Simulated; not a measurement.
Unnamed-code input:

Unnamed-code input:
```yaml
crystal:
  lattice:
    - [4.192692331, 0.0, 0.0]
    - [-2.0963461655, 3.6309780689, 0.0]
    - [0.0, 0.0, 18.5795182501]
  atoms:
    - { symbol: La, position: [0.0, 0.0, 0.1132053108] }
    - { symbol: La, position: [0.0, 0.0, 0.8867946892] }
    - { symbol: La, position: [0.0, 0.0, 0.5] }
    - { symbol: Al, position: [0.3333333333, 0.6666666667, 0.7412219801] }
    - { symbol: Al, position: [0.6666666667, 0.3333333333, 0.2587780199] }
    - { symbol: Al, position: [0.3333333333, 0.6666666667, 0.3593827452] }
    - { symbol: Al, position: [0.6666666667, 0.3333333333, 0.6406172548] }
    - { symbol: Si, position: [0.3333333333, 0.6666666667, 0.6045393988] }
    - { symbol: Si, position: [0.6666666667, 0.3333333333, 0.3954606012] }
    - { symbol: Si, position: [0.3333333333, 0.6666666667, 0.9969753644] }
    - { symbol: Si, position: [0.6666666667, 0.3333333333, 0.0030246356] }
    - { symbol: Si, position: [0.3333333333, 0.6666666667, 0.2224702685] }
    - { symbol: Si, position: [0.6666666667, 0.3333333333, 0.7775297315] }
kpoints:
  mp_grid: { grid: [11, 11, 3] }
hamiltonian:
  xc: r2scan
  pseudopotentials: { paw: { folder: ./paw }, kind: paw }
scf:
  occupations: { method: gaussian, width: 0.05 }
relax:
  f_tol: 0.01
  max_steps: 60
  cell: { stress_tol: 0.008 }
output: { eigenvalues: true }
```

Output (shortened):

```
Relaxation: its limit of steps is 60 (relax.max_steps)
Pseudopotentials: kind: paw
Pseudopotential: La, paw, valence charge 11
Pseudopotential: Al, paw, valence charge 3
Pseudopotential: Si, paw, valence charge 4
Functional definition: r2SCAN
Crystal: 13 atoms, lattice volume = 282.847 Å³
Basis set: ecut = 500 eV, 7249 PW (Γ), exchange–correlation on 128×128×576 points (64 copies of the dense FFT grid, shifted against one another)
Bands: 48, of which v1, the nominal top of the filled ones, is band 35 counted from 1 (34 counted from 0)
Symmetry: 12 space group operations
Space group: P-3m1 (ITA 164), of the structure as read, at distance tolerance 6.6e-5 Å
k-points: 42 of 363
PAW frozen core: La, regenerated for the run's functional
PAW frozen core: Al, regenerated for the run's functional
PAW frozen core: Si, regenerated for the run's functional
Initial density: superposition of atomic densities (chi_scale 0.1, normalization cell, long waves kept (reshape's long-wave potential 0.35 eV rms))
Initial wavefunctions: pseudopotential atomic-orbital guess
Eigensolver: davidson
Functional: x = r2scan, c = r2scan; τ floored in thin density (d = 2e-4 eV/Å³)
all-band conjugate gradients solve this SCF's bands
SCF 1 converged in 10 iterations: F = -24797.486999 eV  dr2 = 6.54e-9
relax step   1: F+E_penalty+E_count = -24797.48699935 eV  Δ(F+E_penalty+E_count) = +0.000e0 eV  max|allowed force component| = 5.761e-2 eV/Å  Δτ_max = 0.0000 Å  P = -0.097 GPa  Ω = 282.847 Å³  (10 SCF iters, dr2 threshold 1.00e-7 eV, accepted)
density extrapolation: transplant  |δρ|_rms = 2.761e-2 e/Å³  SAD shift = 6.035e-3 e/Å³
Crystal: 13 atoms, lattice volume = 282.144 Å³
Basis set: ecut = 500 eV, 7225 PW (Γ), exchange–correlation on 128×128×576 points (64 copies of the dense FFT grid, shifted against one another)
Initial density: handed on by an earlier stage of this run
Initial wavefunctions: those handed on with the density
SCF 2 converged in 7 iterations: F = -24797.486701 eV  dr2 = 5.89e-8
relax step   2: F+E_penalty+E_count = -24797.48670118 eV  Δ(F+E_penalty+E_count) = +2.982e-4 eV  max|allowed force component| = 8.880e-2 eV/Å  Δτ_max = 0.0199 Å  P = +0.121 GPa  Ω = 282.144 Å³  energy of the carried Pulay correction = +7.045e-5 eV  (7 SCF …
density extrapolation: transplant  |δρ|_rms = 2.767e-2 e/Å³  SAD shift = 3.486e-3 e/Å³
Crystal: 13 atoms, lattice volume = 282.505 Å³
SCF 3 converged in 11 iterations: F = -24797.488052 eV  dr2 = 7.22e-13
relax step   3: F+E_penalty+E_count = -24797.48805161 eV  Δ(F+E_penalty+E_count) = -1.052e-3 eV  max|allowed force component| = 8.037e-3 eV/Å  Δτ_max = 0.0099 Å  P = +0.000 GPa  Ω = 282.505 Å³  energy of the carried Pulay correction = +3.425e-5 eV  (11 SCF iters, accepted)
density extrapolation: transplant  |δρ|_rms = 2.764e-2 e/Å³  SAD shift = 1.605e-4 e/Å³
Crystal: 13 atoms, lattice volume = 282.507 Å³
SCF 4 converged in 6 iterations: F = -24797.488075 eV  dr2 = 2.15e-10
relax step   4: F+E_penalty+E_count = -24797.48807533 eV  Δ(F+E_penalty+E_count) = -2.372e-5 eV  max|allowed force component| = 3.932e-3 eV/Å  Δτ_max = 0.0014 Å  P = +0.003 GPa  Ω = 282.507 Å³  energy of the carried Pulay correction = +3.405e-5 eV  (6 SCF …
density extrapolation: transplant  |δρ|_rms = 2.764e-2 e/Å³  SAD shift = 8.746e-5 e/Å³
Crystal: 13 atoms, lattice volume = 282.562 Å³
SCF 5 converged in 6 iterations: F = -24797.488071 eV  dr2 = 9.86e-11
relax step   5: F+E_penalty+E_count = -24797.48807143 eV  Δ(F+E_penalty+E_count) = +3.897e-6 eV  max|allowed force component| = 1.834e-3 eV/Å  Δτ_max = 0.0009 Å  P = -0.014 GPa  Ω = 282.562 Å³  energy of the carried Pulay correction = +2.847e-5 eV  (6 SCF …
density extrapolation: transplant  |δρ|_rms = 2.764e-2 e/Å³  SAD shift = 7.584e-5 e/Å³
Crystal: 13 atoms, lattice volume = 282.510 Å³
SCF 6 converged in 6 iterations: F = -24797.488080 eV  dr2 = 2.09e-10
relax step   6: F+E_penalty+E_count = -24797.48807979 eV  Δ(F+E_penalty+E_count) = -8.354e-6 eV  max|allowed force component| = 1.086e-3 eV/Å  Δτ_max = 0.0003 Å  P = +0.002 GPa  Ω = 282.510 Å³  energy of the carried Pulay correction = +3.375e-5 eV  (6 SCF …
Crystal: 13 atoms, lattice volume = 282.510 Å³
Initial wavefunctions: pseudopotential atomic-orbital guess (no wavefunctions were taken with the density)
SCF 7 converged in 10 iterations: F = -24797.488046 eV  dr2 = 4.14e-13
relax step   7: F+E_penalty+E_count = -24797.48804587 eV  Δ(F+E_penalty+E_count) = +3.392e-5 eV  max|allowed force component| = 1.086e-3 eV/Å  Δτ_max = 0.0000 Å  P = +0.002 GPa  Ω = 282.510 Å³  stress off target by 3.99e-3 GPa  SCF on the basis re-selected at …
SCF converged after 10 iterations
Free energy (F): -24797.488046 eV
Harris-Foulkes:  -24797.488046 eV  (|F-HF|=7.28e-12)
Internal energy: -24797.483079 eV  (E = F + TS)
E sigma→0 (E₀):  -24797.485562 eV
Entropy (-TS):   -0.004967 eV (-0.382 meV/atom)
Fermi energy:    9.277969 eV
--- Per-component energies (eV) ---
  E_band       = -86.313892
  E_kinetic    = 893.538375
  E_local      = -1539.281464  (includes V_loc(G=0)·N_el)
  E_nonlocal   = 428.593090
  E_hartree    = 617.030357
  E_xc         = -862.293645
  E_vxc        = -902.507132  (∫ρ·V_xc dr)
  E_paw        = -21325.416783  (= ΣΔE_a)
  E_vpaw       = -240.457679  (= ΣTr[D̂ρ^β])
  E_aug_tail   = 0.000089  (compensation charges beyond the density's cutoff)
  E_vtau       = 39.740126  (kinetic-family band-sum trace: ∫τ·v_τ [+ j·A + Jᵃ·Aᵃ] dr)
  E_ewald      = -3009.158736
  E_core_change = -0.494362  (= ΣΔE_core)
  E_smearing   = -0.004967  (= −TS)
  E_closure    = 0.000000  (closes the sum)
  Σ components = -24797.488046   (vs F -24797.488046, Δ=0.00e0)
--- Forces (eV/Å), atoms counted from 1 ---
  atom   1  La     0.00000000     0.00000000     0.00006942
  atom   2  La     0.00000000     0.00000000    -0.00006942
  atom   3  La     0.00000000     0.00000000     0.00000000
  atom   4  Al     0.00000000     0.00000000    -0.00015262
  atom   5  Al     0.00000000     0.00000000     0.00015262
  atom   6  Al     0.00000000     0.00000000    -0.00018958
  atom   7  Al     0.00000000     0.00000000     0.00018958
  atom   8  Si     0.00000000     0.00000000    -0.00108618
  atom   9  Si     0.00000000     0.00000000     0.00108618
  atom  10  Si     0.00000000     0.00000000     0.00005642
  atom  11  Si     0.00000000     0.00000000    -0.00005642
  atom  12  Si     0.00000000     0.00000000    -0.00082986
  atom  13  Si     0.00000000     0.00000000     0.00082986
  max |Σ_I F_I| component: 2.02e-17 eV/Å
--- Stress (GPa, compression-positive) ---
        0.001224       0.000000       0.000000
        0.000000       0.001224       0.000000
        0.000000       0.000000       0.003986
  P = ⅓ Tr σ = 0.0021 GPa (0.021 kbar)
  The stress holds the Pulay correction. Without it, at fixed plane waves, as pw.x and ABINIT print it: P = -0.0139 GPa
  The stress includes an estimate of the error left by incomplete SCF convergence (largest component  0.0000 GPa …
--- Band table (eV; the first three rows and the last of 42) ---
  k-point 0: bands = ["-24.8032", "-24.5665", "-24.5534", "-8.3414", "-8.3246", "-7.9915", "-7.9332", "-7.9332", "-7.7005", "-7.7005", "-7.6758", "-7.6758", "-2.2408", "-1.8764", "-1.7723", "-0.0411", "0.2998", "4.1983", "4.3893", "5.9668", "6.1766", …
  k-point 1: bands = ["-24.8032", "-24.5665", "-24.5534", "-8.3418", "-8.3241", "-7.9916", "-7.9332", "-7.9332", "-7.7005", "-7.7005", "-7.6758", "-7.6758", "-2.1923", "-2.0281", "-1.6534", "-0.1164", "0.3664", "3.9542", "4.8339", "5.5613", "6.1769", …
  k-point 2: bands = ["-24.8000", "-24.5632", "-24.5502", "-8.3286", "-8.3070", "-7.9813", "-7.9782", "-7.9423", "-7.7493", "-7.7185", "-7.7101", "-7.6846", "-2.1389", "-1.8028", "-1.6995", "0.0290", "0.3498", "4.2845", "4.4839", "5.3722", "5.9449", "6.0652", …
  k-point 41: bands = ["-24.7579", "-24.5201", "-24.5088", "-8.3439", "-8.2400", "-8.1587", "-8.1456", "-8.0730", "-8.0559", "-8.0265", "-7.9701", "-7.8444", "0.0618", "0.2150", "0.2954", "0.5752", "0.6188", "0.7416", "3.1398", "3.3171", "3.4852", "3.5992", …
  band table: 48 of 48 bands, residual norms ≤ 1.0e-3 eV
--- Relaxed structure (6 steps of the walk, 5 accepted, 1 SCFs on fresh bases) ---
  F+E_penalty+E_count = -24797.48804587 eV   max|allowed force component| = 1.086e-3 eV/Å   (the final SCF, on the basis selected at the relaxed cell)
to start a new deck from the relaxed geometry:
  cell:  # Å, volume = 282.5096 Å³
    - [4.191724729998153, 0.0, -2.983472755323076e-19]
    - [-2.0958623649990766, 3.6301401018498676, 1.4917363776615672e-19]
    - [-1.3220976434721352e-18, 0.0, 18.56594348677207]
  atoms:
    - { symbol: La, position: [-1.5502770561245726e-19, 0.0, 0.1127326507528303] }
    - { symbol: La, position: [1.55027705612457e-19, 0.0, 0.8872673492471699] }
    - { symbol: La, position: [0.0, 0.0, 0.5] }
    - { symbol: Al, position: [0.33333333333333337, 0.6666666666666667, 0.7416912365129744] }
    - { symbol: Al, position: [0.6666666666666667, 0.33333333333333337, 0.2583087634870256] }
    - { symbol: Al, position: [0.33333333333333337, 0.6666666666666667, 0.35911580389507064] }
    - { symbol: Al, position: [0.6666666666666667, 0.33333333333333337, 0.6408841961049292] }
    - { symbol: Si, position: [0.33333333333333337, 0.6666666666666667, 0.6044915804119302] }
    - { symbol: Si, position: [0.6666666666666667, 0.33333333333333337, 0.3955084195880697] }
    - { symbol: Si, position: [0.33333333333333337, 0.6666666666666667, 0.9971297104529667] }
    - { symbol: Si, position: [0.6666666666666667, 0.33333333333333337, 0.0028702895470332137] }
    - { symbol: Si, position: [0.33333333333333337, 0.6666666666666667, 0.2223257503127961] }
    - { symbol: Si, position: [0.6666666666666667, 0.33333333333333337, 0.7776742496872038] }
```

Cost: around 13 core-minutes (rough) on shared cores.

The workflow started from a Materials Project entry (that database holds measured and hypothetical structures alike); the Crystallography Open Database copy checked does not list it. Its standing as an ambient phase is unchecked. The cell was relaxed with r²SCAN under the symmetry of its start; its stability against distortions is not shown here. Scalar-relativistic: spin–orbit coupling is off unless named, which matters more the heavier the elements.

Potentials: the earlier of the program's two PAW sets. The files were generated under PBE; for other functionals the program regenerates the frozen cores, and for LDA and PBEsol the local potential too.

The unnamed code is a plane-wave DFT program.
